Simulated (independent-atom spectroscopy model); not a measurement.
**X-ray reflectivity of IrO₂ / Si**

Simulated: specular X-ray reflectivity by Parratt recursion with Névot-Croce roughness and Henke factors; no beam divergence or background; θ is the grazing angle of incidence, not 2θ. Photon energy 8047.8 eV; layers from the top.

```tsv
layer	density (g/cm³)	thickness (nm)	roughness of its top (nm)
IrO₂	10.08	7.19	0.81
Si	2.33	substrate	0.32
```

```csv
θ (°),log₁₀ R
0.1,-0.02
0.15,-0.03
0.2,-0.04
0.25,-0.10
0.3,-0.17
0.35,-0.26
0.4,-0.39
0.45,-0.56
0.5,-0.79
0.55,-1.09
0.6,-1.48
0.65,-2.00
0.7,-2.83
0.75,-3.88
0.8,-2.88
0.85,-2.56
0.9,-2.46
0.95,-2.47
1,-2.55
1.05,-2.69
1.1,-2.90
1.15,-3.19
1.2,-3.58
1.25,-4.11
1.3,-4.43
1.35,-4.14
1.4,-3.89
1.45,-3.76
1.5,-3.72
1.55,-3.75
1.6,-3.82
1.65,-3.94
1.7,-4.10
1.75,-4.29
1.8,-4.48
1.85,-4.62
1.9,-4.68
1.95,-4.68
2,-4.66
2.05,-4.65
2.1,-4.67
2.15,-4.71
2.2,-4.77
2.25,-4.86
2.3,-4.95
2.35,-5.04
2.4,-5.12
2.45,-5.19
2.5,-5.25
2.55,-5.29
2.6,-5.33
2.65,-5.38
2.7,-5.42
2.75,-5.48
2.8,-5.53
2.85,-5.59
2.9,-5.66
2.95,-5.72
3,-5.78
3.05,-5.83
```

The reflectivity stays below one half from 0.4° on. Away from its ends the grid shows 3 minima deeper than 0.02 in log₁₀ R, and log₁₀ R is -5.8 at 3.05°.
